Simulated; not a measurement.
Here is the system:

NiO:
```xyz
4
Lattice="0.0000 2.5997 2.5997 2.5997 0.0000 2.5997 2.5997 2.5997 0.0000" Properties=species:S:1:pos:R:3 pbc="T T T"
Ni     0.0000     0.0000     0.0000
O      1.2998     1.2998     1.2998
Ni     2.5997     2.5997     2.5997
O      3.8995     3.8995     3.8995
```
Starting moments (μB, in the order of the atoms Ni O Ni O): 1.1 0.0 -1.1 0.0.

This is the PBE-relaxed structure.

**Question.** All from PBE in a plane-wave PAW code, unless another level is named. Estimate the electronic character.

**Answer.** metallic (no gap).

**Question.** Predict the density of states at the Fermi level.

**Answer.** 0.76 states/eV per atom (mean over ±0.08 eV).

**Question.** What about the formation energy from the elements (no fitted shifts)?

**Answer.** -0.006 eV/atom.

Space group Pm-3m (CsCl type). The cell is a constructed one: a structure type filled with these elements; neither database checked (COD, Materials Project) lists it. It is not the phase usual at ambient conditions (space group No. 225). The cell was relaxed with PBE under the symmetry of its start, as lowered by the spin order; whether a distortion lowers the energy is not shown. The final state is antiferromagnetic, chosen from 3 collinear starts compared on coarse meshes (ties went to the first, and starts can fall back to one state), not a proven ground state. Other orbital occupations within this spin state were not tried. No Hubbard U is applied. The compound may be a true metal, but semilocal functionals without U, or a wrong spin order, can also close a gap. The references are the lowest solids computed at this level, not always the standard phases (solids in place of the gases).

Potentials: the later of the program's two PAW sets.
